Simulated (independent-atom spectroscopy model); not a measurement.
X-ray reflectivity of BN / GaN

Calculated: specular X-ray reflectivity by Parratt recursion with Névot-Croce roughness and Henke factors; no beam divergence or background; θ is the grazing angle of incidence, not 2θ. Photon energy 17479.3 eV; layers from the top.

```tsv
layer	density (g/cm³)	thickness (nm)	roughness of its top (nm)
BN	1.79	13.8	0.91
GaN	6.15	substrate	0.92
```

| θ (°) | log₁₀ R |
| --- | --- |
| 0.08 | 0.00 |
| 0.11 | -0.02 |
| 0.14 | -0.10 |
| 0.17 | -0.71 |
| 0.2 | -1.43 |
| 0.23 | -2.23 |
| 0.26 | -2.46 |
| 0.29 | -2.41 |
| 0.32 | -2.64 |
| 0.35 | -3.16 |
| 0.38 | -3.81 |
| 0.41 | -3.64 |
| 0.44 | -3.57 |
| 0.47 | -3.82 |
| 0.5 | -4.40 |
| 0.53 | -4.93 |
| 0.56 | -4.65 |
| 0.59 | -4.63 |
| 0.62 | -4.93 |
| 0.65 | -5.57 |
| 0.68 | -5.98 |
| 0.71 | -5.69 |
| 0.74 | -5.73 |
| 0.77 | -6.08 |
| 0.8 | -6.79 |
| 0.83 | -7.08 |
| 0.86 | -6.82 |
| 0.89 | -6.91 |
| 0.92 | -7.32 |
| 0.95 | -8.10 |
| 0.98 | -8.26 |
| 1.01 | -8.05 |
| 1.04 | -8.20 |
| 1.07 | -8.67 |

The reflectivity stays below one half from 0.17° on. Away from its ends the grid shows 6 minima deeper than 0.02 in log₁₀ R, and log₁₀ R is -8.7 at 1.07°.
